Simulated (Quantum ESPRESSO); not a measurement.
Field gradients of CsCdCl3 from PBE PAW (JTH datasets; density from pw.x of a modified build of Quantum ESPRESSO, gradients reconstructed from it by a script). The input of pw.x:

```
&CONTROL
  calculation = 'scf'
  prefix = 'x'
  pseudo_dir = './pseudo'
  outdir = './out'
  tprnfor = .true.
/
&SYSTEM
  ibrav = 0
  nat = 5
  ntyp = 3
  ecutwfc = 50
  ecutrho = 200
  occupations = 'fixed'
  nbnd = 25
/
&ELECTRONS
  conv_thr = 1e-11
/
ATOMIC_SPECIES
Cs 132.905 Cs.GGA_PBE-JTH.UPF
Cd 112.414 Cd.GGA_PBE-JTH.UPF
Cl 35.450 Cl.GGA_PBE-JTH.UPF
CELL_PARAMETERS angstrom
    5.211756000000     0.000000000000     0.000000000000
    0.000000000000     5.211756000000     0.000000000000
    0.000000000000     0.000000000000     5.369688000000
ATOMIC_POSITIONS crystal
Cs     0.000000000000     0.000000000000     0.000000000000
Cd     0.500000000000     0.500000000000     0.500000000000
Cl     0.000000000000     0.500000000000     0.500000000000
Cl     0.500000000000     0.000000000000     0.500000000000
Cl     0.500000000000     0.500000000000     0.000000000000
K_POINTS automatic
4 4 4 0 0 0
```
The cell was made here from a computed Materials Project entry: strained by +2 % along the cube axis and by -1 % across it, atoms relaxed (PBE without dispersion, pw.x of Quantum ESPRESSO, symmetry kept). The parent is CsCdCl3 in Pm-3m; whether this form has been observed was not checked. Stability against distortions was not tested.

Vzz is the sum of three terms, each taken along its main axis: the smooth valence density, the ions (nucleus and frozen core) with the augmentation charges of all other spheres, and the all-electron minus smooth density in the atom's own sphere. The split hangs on the datasets.  Cores are frozen. Against all-electron runs on small test molecules, this scheme's |Vzz| missed by −3 to −9 % on Cl. Cs, Cd had no test against all-electron runs. Spin–orbit coupling is left out, a limit on Cs.

```csv
site,smooth valence density,ions and other spheres,own sphere,Vzz (a.u.)
Cs (atom 1),-0.001,0.001,(withheld),(withheld)
Cd (atom 2),0.019,-0.026,(withheld),(withheld)
"Cl1 (atoms 3, 4)",-0.113,0.224,(withheld),(withheld)
Cl2 (atom 5),-0.099,0.200,(withheld),(withheld)
```

Q: Fill in the missing entries.

A: 
- Cs (atom 1), own sphere: 0.041
- Cs (atom 1), Vzz (a.u.): 0.041
- Cd (atom 2), own sphere: 0.237
- Cd (atom 2), Vzz (a.u.): 0.230
- Cl1 (atoms 3, 4), own sphere: 1.361
- Cl1 (atoms 3, 4), Vzz (a.u.): 1.471
- Cl2 (atom 5), own sphere: 1.241
- Cl2 (atom 5), Vzz (a.u.): 1.342
